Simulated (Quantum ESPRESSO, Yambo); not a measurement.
**Quasiparticle gap of K2Te**

```cif
data_K8Te4
_chemical_formula_sum 'K8 Te4'
_space_group_name_H-M_alt 'Fm-3m'
_space_group_IT_number 225
_space_group_name_Hall '-F 4 2 3'
_cell_length_a 8.08922
_cell_length_b 8.08922
_cell_length_c 8.08922
_cell_angle_alpha 90.000
_cell_angle_beta 90.000
_cell_angle_gamma 90.000
loop_
_atom_site_label
_atom_site_type_symbol
_atom_site_symmetry_multiplicity
_atom_site_Wyckoff_symbol
_atom_site_fract_x
_atom_site_fract_y
_atom_site_fract_z
_atom_site_occupancy
K1 K 8 c 0.25000 0.25000 0.25000 1
Te1 Te 4 a 0.00000 0.00000 0.00000 1
```
(The calculation used a cell of 3 atoms; values per cell refer to that cell.)

Cell and atoms were relaxed with PBEsol from Materials Project entry mp-1747, within its symmetry.

Starting point: norm-conserving PBE (stringent potentials; Quantum ESPRESSO, 107 Ry, no spin-orbit coupling). G0W0 in Yambo: 2×2×2 Γ-centred k mesh, bands 5 to 373 and a 12 Ry block in the screening, 373 bands in G with the Bruneval-Gonze terminator, plasmon pole fitted at 27.2 eV.

```json
{
 "PBE gap along the band path": "2.26 eV",
 "PBE gap between the mesh's edge points (L → Γ)": "2.26 eV",
 "G0W0 gap between the same points": "3.75 eV",
 "PBE smallest direct gap on the mesh (at Γ)": "2.33 eV",
 "G0W0 direct gap at that point": "3.81 eV"
}
```

| k point | band | E PBE (eV) | E QP (eV) | shift (eV) | Z |
|---|---|---|---|---|---|
| Γ | VB | -0.06 | -1.41 | -1.35 | 0.80 |
| Γ | CB | 2.26 | 2.40 | 0.14 | 0.84 |
| L | VB | 0.00 | -1.35 | -1.35 | 0.80 |
| L | CB | 4.09 | 4.41 | 0.33 | 0.83 |
| X | VB | -0.02 | -1.39 | -1.38 | 0.80 |
| X | CB | 3.16 | 3.23 | 0.07 | 0.84 |

Energies count from the PBE valence-band maximum.

Nearest settings tried, and what they do to the gap: 196 bands in G: -4 meV; 196 bands in W, 196 bands in G: -59 meV; 7 Ry block (307 vectors against 645): -41 meV. Not varied: mesh. So the settings aren't converged at that level. The k mesh is coarse.

Spin-orbit coupling is left out, which matters for elements this heavy: edges can move by tenths of an eV.
